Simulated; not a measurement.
An input:

Input:
```yaml
crystal:
  lattice:
    - [3.1776884552, 0.0, 0.0]
    - [0.0, 4.6344260535, 0.0]
    - [0.0, 0.0, 4.9482681695]
  atoms:
    - { symbol: Sb, position: [0.0, 0.0, 0.9907497916] }
    - { symbol: Ag, position: [0.5, 0.0, 0.4945083096] }
    - { symbol: Ag, position: [0.0, 0.5, 0.6395122862] }
    - { symbol: Ag, position: [0.5, 0.5, 0.1585896127] }
kpoints:
  mp_grid: { grid: [13, 9, 8] }
  band_path:
    path:
      - [[0.0, 0.0, 0.0], [0.5, 0.0, 0.0], [0.5, 0.5, 0.0], [0.0, 0.5, 0.0], [0.0, 0.0, 0.0], [0.0, 0.0, 0.5], [0.5, 0.0, 0.5], [0.5, 0.5, 0.5], [0.0, 0.5, 0.5], [0.0, 0.0, 0.5]]  # Γ-X-S-Y-Γ-Z-U-R-T-Z
      - [[0.5, 0.0, 0.0], [0.5, 0.0, 0.5]]  # X-U
      - [[0.0, 0.5, 0.0], [0.0, 0.5, 0.5]]  # Y-T
      - [[0.5, 0.5, 0.0], [0.5, 0.5, 0.5]]  # S-R
    npoints: 9
basis: { xc_grid: 2 }
hamiltonian:
  xc: lda
  pseudopotentials: { kind: paw }
scf:
  n_extra_bands: 8
  convergence: { dr2_threshold: 0.0000000001 }
  occupations: { method: gaussian, width: 0.05 }
checkpoint: { write: metal.run }
output:
  forces: true
  stress: true
  eigenvalues: true
  cutoff_correction: 700 eV
  dos:
    e_range: [-15.0, 12.0]
    de: 0.05
    nscf_kmesh: { grid: [20, 14, 13] }
    projected: { site_lists: { cell: [Ag, Sb] } }
```

Problem. How many symmetry operations and irreducible k-points will the run report?

Solution. 4 operations, 175 of 936 k-points.

Problem. With a cutoff of 420 eV, how many plane waves at Γ?

Solution. 1449.

It took about 5 core-minutes (a rough figure) on shared server cores.

Space group Pmm2. The workflow started from an entry of the Crystallography Open Database (COD), which files this formula under 2 space groups. Its standing as an ambient phase is unchecked. Symmetry was held in the LDA relaxation; of distortions, only those at the zone centre were tested. The run is not spin-polarised. Spin–orbit coupling is left out wherever it is not named.

Potentials: the later of the program's two PAW sets.

The program is a plane-wave DFT code.
